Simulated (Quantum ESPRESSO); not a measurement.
## Electric field gradients in LaOF

```yaml
crystal:
  lattice:
    - [4.06924, 0.00000, 0.00000]
    - [0.00000, 4.06924, 0.00000]
    - [0.00000, 0.00000, 5.81392]
  atoms:
    - { symbol: La, position: [0.50000, 0.00000, 0.71571] }
    - { symbol: La, position: [0.00000, 0.50000, 0.28429] }
    - { symbol: O, position: [0.00000, 0.00000, 0.50000] }
    - { symbol: O, position: [0.50000, 0.50000, 0.50000] }
    - { symbol: F, position: [0.50000, 0.50000, 0.00000] }
    - { symbol: F, position: [0.00000, 0.00000, 0.00000] }
```
The geometry is a computed Materials Project entry, not a measured one. It is LaOF in P4/nmm; whether this form has been observed was not checked. Stability against distortions was not tested. The run has no spin polarisation.

Computed: field gradients by PBE PAW (JTH datasets; density from pw.x of a modified build of Quantum ESPRESSO, gradients reconstructed from it by a script), 30 Ha, k-mesh 6×6×4 through Γ.

| site | site symmetry | Vzz (a.u.) | η_Q | ∣C_Q∣ (MHz) |
|---|---|---|---|---|
| La (atoms 1, 2) | 4mm | 0.384 | 0.00 | 18.1 (¹³⁹La) |
| O (atoms 3, 4) | -4m2 | under 0.02 | – | under 0.12 (¹⁷O) |
| F (atoms 5, 6) | -4m2 | under 0.02 | – | – |

Quadrupole moments taken as inputs (sizes, barn, from the tables of PySCF and pymatgen): ¹³⁹La 0.2, ¹⁷O 0.0256.

Principal values are ordered |Vxx| ≤ |Vyy| ≤ |Vzz|, η = (Vxx − Vyy)/Vzz, and C_Q = eQVzz/h is given by its size. Cores are frozen. La had no test against all-electron runs. Spin–orbit coupling is left out, a limit on La. Static lattice: thermal averaging is not included.
